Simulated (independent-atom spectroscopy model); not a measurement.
Calculated thin-foil intensities (RBEB ionisation, xraylib yields and rates) for an ideal detector. Only a fixed set of main lines is modelled (Kα, Kβ; from Sc Lℓ, Lη, Lα, Lβ1-4,6,15, Lγ1-3; from Gd Mα and Mβ, which are rough), and Siegbahn partners within 80 eV are merged at their weighted mean. Lines under 0.5 % are left out. Conditions: 200 keV beam, spectrum up to 20 keV.

Task: Every element of the compound shows at least one peak. Which elements are present, and in what ratio?

```tsv
energy (keV)	relative intensity
0.677	100.0
1.120	2.6
1.155	0.99
1.282	56.5
1.317	23.9
1.384	3.3
10.532	46.3
11.724	6.8
```

In this model the signal per atom, relative to the largest, is 0.590 for the peak at 0.677, 1.00 for the peak at 1.282.

Result: AsF₃. Assignments: 0.677 F Kα1,2, 1.120 As Lℓ, 1.155 As Lη, 1.282 As Lα1,2, 1.317 As Lβ1, 1.384 As Lβ3,4, 10.532 As Kα1,2, 11.724 As Kβ1,3. Intensity over signal per atom gives F 100.0/0.590 ≈ 170, As 56.5/1.00 ≈ 57, in the ratio 3 : 1.
